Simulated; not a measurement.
Input and command of a calculation (plane waves; scalar-relativistic PAW potentials unless the input names others):

```yaml
crystal:
  lattice:
    - [5.7318489828, 0.0, 0.0]
    - [0.0, 5.7318489828, 0.0]
    - [0.0, 0.0, 5.7318489828]
  atoms:
    - { symbol: Ti, position: [0.0, 0.0, 0.0] }
    - { symbol: Ti, position: [0.5, 0.5, 0.5] }
    - { symbol: Sn, position: [0.0, 0.5, 0.25] }
    - { symbol: Sn, position: [0.0, 0.5, 0.75] }
    - { symbol: Sn, position: [0.25, 0.0, 0.5] }
    - { symbol: Sn, position: [0.75, 0.0, 0.5] }
    - { symbol: Sn, position: [0.5, 0.75, 0.0] }
    - { symbol: Sn, position: [0.5, 0.25, 0.0] }
basis:
  ecutwfc: 420
kpoints:
  mp_grid: { grid: [8, 8, 8] }
hamiltonian:
  xc: pbe
scf:
  occupations: { method: gaussian, width: 0.1 }
  mixing: { algorithm: anderson, beta: 0.9 }
output:
  forces: true
  eigenvalues: true
  stress: true
```

```bash
dft run input.yaml --threads 1 --pin off --max-ram 2560MiB --backend cpu --events-out ev --progress --plain --runs-dir out
```

Abridged log:
```
Basis set: ecut = 420 eV, 3743 PW (Γ), exchange–correlation on 80×80×80 points (8 copies of the dense FFT grid, shifted against one another)
Bands: 65, of which v1, the nominal top of the filled ones, is band 54 counted from 1 (53 counted from 0)
Symmetry: 48 space group operations
k-points: 35 of 512
SCF iter   1: F=—  HF=-41143.729033 eV  |F-HF|=—  |Δ(HF+E_count)|=         —  Δρ=6.08e-3  dr2=1.02e-1  ethr=1.77e-3  ⟨swp⟩=6.8  Hψ=9468  notcnv=0
SCF iter   2: F=—  HF=-41143.760730 eV  |F-HF|=—  |Δ(HF+E_count)|=   3.17e-2  Δρ=1.19e-2  dr2=4.38e-1  ethr=9.45e-5  ⟨swp⟩=2.0  Hψ=4726  notcnv=0  defer=91  κ⁻¹=1.0e0(r=1)
SCF iter   3: F=—  HF=-41143.723272 eV  |F-HF|=—  |Δ(HF+E_count)|=   3.75e-2  Δρ=2.38e-3  dr2=1.97e-2  ethr=9.45e-5  ⟨swp⟩=2.0  Hψ=4359  notcnv=0  defer=91  κ⁻¹=1.3e-2(r=2)
SCF iter   4: F=—  HF=-41143.721768 eV  |F-HF|=—  |Δ(HF+E_count)|=   1.50e-3  Δρ=3.67e-4  dr2=3.16e-4  ethr=1.83e-5  ⟨swp⟩=2.0  Hψ=2383  notcnv=0  defer=89  κ⁻¹=2.5e-4(r=3)
SCF iter   5: F=—  HF=-41143.721731 eV  |F-HF|=—  |Δ(HF+E_count)|=   3.67e-5  Δρ=1.26e-4  dr2=4.09e-5  ethr=2.92e-7  ⟨swp⟩=3.0  Hψ=3973  notcnv=0  defer=89  κ⁻¹=7.9e-5(r=4)
SCF iter   6: F=—  HF=-41143.721649 eV  |F-HF|=—  |Δ(HF+E_count)|=   8.28e-5  Δρ=7.19e-5  dr2=1.61e-5  ethr=3.79e-8  ⟨swp⟩=2.0  Hψ=2549  notcnv=0  defer=3  κ⁻¹=6.1e-7(r=5)
SCF iter   7: F=—  HF=-41143.721647 eV  |F-HF|=—  |Δ(HF+E_count)|=   1.23e-6  Δρ=1.06e-5  dr2=4.45e-7  ethr=1.49e-8  ⟨swp⟩=2.0  Hψ=2401  notcnv=0  defer=3  κ⁻¹=4.6e-8(r=6)
SCF iter   8: F=—  HF=-41143.721647 eV  |F-HF|=—  |Δ(HF+E_count)|=   1.50e-8  Δρ=5.82e-6  dr2=1.15e-7  ethr=9.26e-11  ⟨swp⟩=9.5  Hψ=8536  notcnv=0  κ⁻¹=9.2e-9(r=7)
SCF iter   9: F=-41143.721647 eV  HF=-41143.721647 eV  |F-HF|=6.70e-9  |Δ(HF+E_count)|=   8.99e-9  Δρ=1.48e-6  dr2=7.37e-9  ethr=9.26e-11  ⟨swp⟩=3.9  Hψ=6340  notcnv=0
SCF 1 converged in 9 iterations: F = -41143.721647 eV  dr2 = 7.37e-9
SCF converged after 9 iterations
Stability not checked: this state was not tested for a lower state beside it, because the mixer in use, unlike msr1, does not test its closes by its own steps (another_mixer; see scf.mixing.algorithm and scf.lower_state_search)
Free energy (F): -41143.721647 eV
Harris-Foulkes:  -41143.721647 eV  (|F-HF|=6.70e-9)
Internal energy: -41143.665438 eV  (E = F + TS)
E sigma→0 (E₀):  -41143.693543 eV
Entropy (-TS):   -0.056209 eV (-7.026 meV/atom)
Fermi energy:    12.120369 eV
--- Forces (eV/Å), atoms counted from 1 ---
  atom   1  Ti     0.00000000     0.00000000     0.00000000
  atom   2  Ti     0.00000000     0.00000000     0.00000000
  atom   3  Sn     0.00000000     0.00000000     0.00000000
  atom   4  Sn     0.00000000     0.00000000     0.00000000
  atom   5  Sn     0.00000000     0.00000000     0.00000000
  atom   6  Sn     0.00000000     0.00000000     0.00000000
  atom   7  Sn     0.00000000     0.00000000     0.00000000
  atom   8  Sn     0.00000000     0.00000000     0.00000000
--- Stress (GPa, compression-positive) ---
       -0.006465       0.000000       0.000000
        0.000000      -0.006465       0.000000
        0.000000       0.000000      -0.006465
  P = ⅓ Tr σ = -0.0065 GPa (-0.065 kbar)
```

Apart from outputs, empty bands and the relaxation, which only the reference makes, the input differs from a reference run on usual settings in scf.mixing.algorithm: not typed → "anderson"; scf.mixing.beta: not typed → 0.9. The reference, at the same geometry, ended its own course with pressure -0.01 GPa, largest force 0.000 eV/Å, no gap on the mesh. This run converged in 9 SCF iterations with an energy at zero smearing within 0.01 meV/atom of the reference's, pressure -0.01 GPa, largest force 0.000 eV/Å, no gap on the mesh.

The run took 32 s on 1 thread of Arm Neoverse V1 (shared host), peak memory 0.6 GiB.